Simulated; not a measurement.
A relaxed cell of Sn2PbSe3 is given with its symmetry left out. The cell was found from a structure generator's guess, not taken from experiment.

These are results of DFT PBE, scalar-relativistic, plane waves, PAW, not measurements. Cutoff 420 eV, Γ-centred mesh, Gaussian smearing, no spin polarisation.

```
CELL_PARAMETERS angstrom
7.44638 -2.15565 0.00000
7.44638 2.15565 0.00000
-7.33074 0.00000 10.67810
ATOMIC_POSITIONS crystal
Sn 0.62416 0.62416 0.99411
Sn 0.29924 0.29924 0.66387
Sn 0.70076 0.70076 0.33613
Sn 0.37584 0.37584 0.00589
Pb 0.95482 0.95482 0.32824
Pb 0.04518 0.04518 0.67176
Se 0.03720 0.03720 0.17723
Se 0.70755 0.70755 0.85196
Se 0.36712 0.36712 0.50720
Se 0.96280 0.96280 0.82277
Se 0.63288 0.63288 0.49280
Se 0.29245 0.29245 0.14804
```

The zero of energy is the elements' standard structures at the same level; no fitted shifts are applied. The references include grey tin.

(1) Find its symmetry and describe it.

(2) What is its formation energy per atom?

(3) Is it a metal?

Answers

(1) C2/m (No. 12). Conventional cell: a = 14.893 Å, b = 4.311 Å, c = 12.952 Å, β = 124.5°. Around Sn on its first site lie 1 Se at 2.74 Å and 4 Se at 3.04–3.05 Å; Sn on its second site is surrounded by 1 Se at 2.73 Å and 4 Se at 3.02–3.08 Å; Pb is surrounded by 1 Se at 2.84 Å and 4 Se at 3.09–3.13 Å; Se on its first site is surrounded by 1 Pb at 2.84 Å and 4 Sn at 3.02–3.05 Å; 2 more sites not described.

(2) −0.454 eV/atom. Whether it is stable depends on the other phases of the system, which aren't compared here.

(3) No, the gap on the 8×8×4 mesh is 0.67 eV.

The last run used an 8×8×4 mesh (in the run's order of axes) for its 12-atom cell and Gaussian smearing of 0.02 eV. Weakly bound directions are ill-defined at this level, which has no dispersion term. Spin–orbit coupling, which can matter for Pb, is left out. Kohn–Sham gaps at this level usually fall short of measured ones. The missing spin–orbit coupling can work the other way here. The reference form of Se is held partly by dispersion forces, which this level lacks. A later test with randomly moved atoms ended 4 meV/atom lower on a coarse mesh, in Cm at a loose tolerance, which is no clear verdict on its stability.

Wall time of the runs with 12 atoms in the input, where recorded: PBE single point, 10 s; PBE cell relaxation, 8.1 min. They ran on 4 threads of Arm Neoverse V1. Launch command: `dft run input.yaml --threads 4 --pin off --max-ram 8192MiB --backend cpu --events-out ev --progress --plain --runs-dir out`. Each time covers all that its run computed. The hosts were shared, so the times are rough. The program was a development build.
